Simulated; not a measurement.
**Question.** Each is relaxed and computed with LDA in a plane-wave PAW code. Which is the only metal?
A. WO3, P6/mmm (W on 3f, O on 6l, O on 3g)
B. Si3N4, Fd-3m (Si on 16c, Si on 8b, N on 32e)
C. LuSi2, P6/mmm (Lu on 1a, Si on 2d)
D. SiO2, Ama2 (Si on 8c, O on 4a, O on 8c, O on 4b)

**Answer.** C, LuSi2, P6/mmm (Lu on 1a, Si on 2d). LuSi2: metal; SiO2: gap 5.63 eV (direct); Si3N4: gap 3.36 eV (indirect); WO3: gap 0.59 eV (indirect). Not the usual ambient phase: Si3N4, Fd-3m (the high-pressure spinel form); SiO2, Ama2 (Si on 8c, O on 4a, O on 8c, O on 4b). Standing as an ambient phase not checked: LuSi2, P6/mmm (Lu on 1a, Si on 2d); WO3, P6/mmm (W on 3f, O on 6l, O on 3g). Unstable at this level: LuSi2, P6/mmm (Lu on 1a, Si on 2d); WO3, P6/mmm (W on 3f, O on 6l, O on 3g). All cells were relaxed under the symmetry of their starts (and spin orders); stability against distortions was not tested throughout. Rows with no word on spin ran without spin polarisation. Spin–orbit coupling is left out wherever it is not named.

Potentials: the later of the program's two PAW sets.
